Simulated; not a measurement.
# SnH as a free-standing sheet: computed properties

SnH:
```xyz
4
Lattice="4.7175 0.0000 0.0000 -2.3587 4.0855 0.0000 0.0000 0.0000 35.0000" Properties=species:S:1:pos:R:3 pbc="T T F"
Sn     0.0000     2.7236    17.0895
Sn     2.3587     1.3618    17.9105
H      0.0000     2.7236    15.3521
H      2.3587     1.3618    19.6479
```
Free-standing layer in the xy plane with vacuum along z and no interaction between images.

Method: PBE in a plane-wave PAW code. Lattice and atoms are relaxed at this level; other levels are named.

**Structure**

```
Item                                        Result
-------------------------------------  -----------
In-plane lattice                       a = 4.717 Å
Distance between the outermost nuclei       4.30 Å
```

**Electronic structure**

```
Quantity                                                                                          Value
--------------------------------------------------------------------  ---------------------------------
Band gap                                                                               0.43 eV (direct)
Valence-band maximum                                                                               at Γ
Conduction-band minimum                                                                            at Γ
Ionisation potential (Kohn–Sham)                                                                5.01 eV
Electron affinity (Kohn–Sham)                                                                   4.58 eV
Electron effective mass, in the valley at Γ                                                    0.027 mₑ
Hole effective mass, in the valley at Γ                               band 1: 0.49 mₑ; band 2: 0.027 mₑ
Electron effective mass with spin–orbit coupling, in the valley at Γ                           0.020 mₑ
Hole effective mass with spin–orbit coupling, in the valley at Γ                               0.026 mₑ
Gap with spin–orbit coupling                                                                    0.22 eV
```

Space group P-3m1 (capped honeycomb (chair)-type). The layer was typed in or built on a layer type; whether it exists free-standing was not checked. Symmetry was held in the PBE relaxation; its stability against distortions is not shown here. Spin–orbit coupling is left out wherever it is not named.

Potentials: the later of the program's two PAW sets.
